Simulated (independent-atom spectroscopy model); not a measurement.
# GdAl₈Fe₄: electron backscattering and penetration

Material: GdAl₈Fe₄, density 4.916 g/cm³ (from a DFT-relaxed cell). Monte Carlo simulation with 6000 electron tracks, free-atom Dirac elastic cross sections and the Joy-Luo stopping power; no straggling, secondaries or channelling.

Beam tilt 60° from the normal.

```
beam (keV)  backscatter coefficient  mean exit energy / beam energy  depth holding 99 % of tracks (nm)  median deposition depth (nm)  radius holding 90 % of exits (nm)
         7                     0.48                            0.75                                290                            75                                190
        25                     0.49                            0.77                               2500                           660                               1600
        50                     0.49                            0.78                               7800                          2100                               5000
```

Run: 2.1 s of CPU time on 1 thread of Intel(R) Xeon(R) Processor @ 2.60GHz (shared host), peak memory 0.87 GiB.
